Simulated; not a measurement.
The cell whose phonons are given is a generated cell of TiC: the first start was made by placing the elements on the sites of a structure type, and the end was not matched to a known phase here, so it may be hypothetical. Known forms of TiC include space group No. 225.

Phonons of a relaxed structure of TiC by density-functional perturbation theory (low response-accuracy setting, no LO–TO term) at Γ, X (½, 0, 0), Y (0, ½, 0) and S (½, ½, 0), in units of the primitive reciprocal vectors; points with a third component of ½ were not computed. Calculation: r2SCAN (plane waves to 500 eV, PAW, scalar-relativistic). Γ-centred k-mesh 10×16×18, Fermi–Dirac smearing 0.05 eV. The values are rounded to 5 cm⁻¹; in metals and narrow-gap cells they move by 10 % and more with mesh and smearing.

```
CELL_PARAMETERS angstrom
      5.39608     0.00000     0.00000
      0.00000     2.88739     0.00000
      0.00000     0.00000     2.77545
ATOMIC_POSITIONS crystal
  Ti 0.25000 0.00000 0.23888
  Ti 0.75000 0.00000 0.76112
  C  0.50000 0.50000 0.50000
  C  0.00000 0.50000 0.50000
```

Space group Pmma (No. 51).

Question: Is this structure dynamically stable at those wavevectors?

Answer: It is dynamically unstable: imaginary modes at Γ (115i cm⁻¹), Y (0, ½, 0) (200i cm⁻¹), S (½, ½, 0) (165i cm⁻¹).

Question: Give the phonon wavenumbers.

Answer: 
```tsv
q	wavenumbers (cm⁻¹; i marks imaginary)
Γ	115i, 0 (×3), 165, 240, 370, 420, 455, 475, 525, 755
X (½, 0, 0)	95 (×2), 135 (×2), 280 (×2), 310 (×2), 510 (×2), 675 (×2)
Y (0, ½, 0)	200i, 155i, 125, 180, 205, 315, 325, 415, 585, 635, 655, 745
S (½, ½, 0)	165i (×2), 175 (×2), 265 (×2), 370 (×2), 620 (×2), 690 (×2)
```

Question: The atoms are displaced along the most unstable mode at Y (0, ½, 0) (largest move 0.15 Å) and cell and atoms are relaxed. What results?

Answer: The pattern moves Ti by 0.00, C by 1.00 (largest amplitude of each element, relative to the largest of all) and lowers the symmetry to Pbcm (No. 57) in a cell of 8 atoms. On relaxation it does not go back: it reaches P6₃/mmc (No. 194), NiAs type, 0.41 eV/atom below the parent; volume -0.7 %.

TiC is taken in the hexagonal space group P6₃/mmc (No. 194), the NiAs type structure, Pearson symbol hP4. Conventional cell: a = 3.041 Å, b = 3.041 Å, c = 5.359 Å, α = 90.00°, β = 90.00°, γ = 120.00°. Ti on 2a has 6 C at 2.209 Å and 2 Ti at 2.680 Å and 6 Ti at 3.041 Å. C on 2c is coordinated by 6 Ti at 2.209 Å (trigonal prismatic). (Neighbours: up to the widest gap in distance over summed covalent radii, below 1.35, at either atom; the nearer Ti–Ti contacts are included.)

Question: The atoms are displaced along the most unstable mode at S (½, ½, 0) (one member of a degenerate set) (largest move 0.15 Å) and cell and atoms are relaxed. What results?

Answer: The pattern moves Ti by 0.00, C by 1.00 (largest amplitude of each element, relative to the largest of all) and lowers the symmetry to Cmm2 (No. 35) in a cell of 8 atoms. On relaxation it does not go back: it reaches Cmmm (No. 65), 0.51 eV/atom below the parent; volume -1.1 %.

Space group Cmmm (No. 65); a = 5.4464 Å, b = 10.0095 Å, c = 3.1371 Å, α = 90.00°, β = 90.00°, γ = 90.00°

| atom | site | symmetry | x | y | z |
|---|---|---|---|---|---|
| Ti | 4f | ..2/m | 0.2500 | 0.2500 | 0.5000 |
| Ti | 4g | 2mm | 0.2475 | 0.0000 | 0.0000 |
| C | 4j | m2m | 0.5000 | 0.4253 | 0.5000 |
| C | 4i | m2m | 0.0000 | 0.3410 | 0.0000 |
(The calculation used a cell of 8 atoms; values per cell refer to that cell.)

All runs were made without spin polarisation, so magnetic states were not tried.
